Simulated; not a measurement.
CdTe (wurtzite), relaxed and computed with several functionals (plane waves, PAW).

```tsv
functional	a (Å)	c (Å)	V (Å³/atom)	gap (eV)	B₀ by P(V) fit (GPa)
HSE06	[?]	[?]	[?]	[?]	[?]
r²SCAN	4.633	7.596	35.30	1.21	40.0
LDA	4.525	7.427	32.92	0.65	45.8
```

### Question
Fill in the missing entries.

### Answer

- HSE06, a (Å): 4.640
- HSE06, c (Å): 7.595
- HSE06, V (Å³/atom): 35.40
- HSE06, gap (eV): 1.54
- HSE06, B₀ by P(V) fit (GPa): 39.3

Not the usual ambient phase: CdTe, wurtzite. All cells were relaxed under the symmetry of their starts (and spin orders); stability against distortions was not tested throughout. Scalar-relativistic: spin–orbit coupling is off unless named, which matters more the heavier the elements.

Potentials: the earlier of the program's two PAW sets. The files were generated under PBE; for other functionals the program regenerates the frozen cores, and for LDA and PBEsol the local potential too.

The program is a plane-wave DFT code.
